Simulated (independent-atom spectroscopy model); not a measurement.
**Microprobe k-ratios of MgTeH₁₂O₉**

Material: MgTeH₁₂O₉, density 2.396 g/cm³ (from a DFT-relaxed cell). Simulated microprobe data: single-scattering Monte Carlo (8000 tracks, Dirac elastic cross sections, Joy-Luo stopping), k-ratios against notional pure-element standards, absorption on the way out, no fluorescence or Coster-Kronig feeding. H to Be give no line. Absorption of lines under 1 keV comes from tables that are poor there, so their k-ratios are uncertain by tens of per cent; lines near an edge of the matrix are ill-defined too.

Beam 10 keV at normal incidence, take-off angle 40°.

```
 line  mass share (%)  k-ratio  k / mass fraction  escaping fraction  mean depth (nm)
Mg Kα             7.9   0.0576               0.73               0.68              320
Te Lα            41.4    0.286               0.69               0.98              260
 O Kα            46.7    0.477               1.02               0.77              340
```

Run: 0.43 s of CPU time on 1 thread of Intel(R) Xeon(R) Processor @ 2.60GHz (shared host), peak memory 0.87 GiB. The time includes the standards where they had not yet been cached.
